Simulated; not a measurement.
Consider the following.

Relaxed Ga2Se3 (space group Cc):

```
CELL_PARAMETERS angstrom
      3.28253    -5.73626     0.00000
      3.28253     5.73626     0.00000
     -2.13731     0.00000     6.20920
ATOMIC_POSITIONS crystal
  Ga 0.78124 0.27754 0.50478
  Ga 0.27754 0.78124 0.00478
  Ga 0.41508 0.58658 0.50127
  Ga 0.58658 0.41508 0.00127
  Se 0.59637 0.75273 0.89026
  Se 0.75273 0.59637 0.39026
  Se 0.04649 0.20753 0.35694
  Se 0.20753 0.04649 0.85694
  Se 0.37355 0.90334 0.39435
  Se 0.90334 0.37355 0.89435
```

The atoms are displaced by Q × the pattern below (from a DFPT mode at Γ, largest move 1; Q in Å), at fixed cell.

| atom | x | y | z |
|---|---|---|---|
| Ga1 | -0.313 | 0.791 | 0.525 |
| Ga2 | 0.313 | 0.791 | -0.525 |
| Ga3 | -0.458 | -0.101 | -0.201 |
| Ga4 | 0.458 | -0.101 | 0.201 |
| Se5 | 0.109 | -0.084 | 0.040 |
| Se6 | -0.109 | -0.084 | -0.040 |
| Se7 | 0.659 | -0.641 | -0.172 |
| Se8 | -0.659 | -0.641 | 0.172 |
| Se9 | 0.122 | 0.115 | 0.186 |
| Se10 | -0.122 | 0.115 | -0.186 |

Calculation: LDA (plane waves to 420 eV, PAW, scalar-relativistic). k mesh 6×6×6 (Γ-centred), Fermi-Dirac smearing 0.05 eV. E stands for the smeared free energy. Ga2Se3 was relaxed with its symmetry unable to fall. ΔE is measured from the undisplaced structure.

The scan covers Q from -0.100 to 0.100 Å in 13 points.

Q: Which space group does the distorted structure have?

A: P1 (No. 1), lowered from Cc.

Q: Is this a single well or a double well?

A: A single well with its minimum at or next to zero displacement.

Q: Is the energy the same for equal positive and negative displacements?

A: Even: the same for both signs.

Q: What is the energy change at Q = 0.100 Å?

A: 439 meV/cell.

Q: What harmonic wavenumber does the curvature at Q = 0 give?

A: 266 cm⁻¹.

(For displaced atoms, the force is minus the slope of the energy, and its curvature is a force constant, which sets phonon frequencies.)
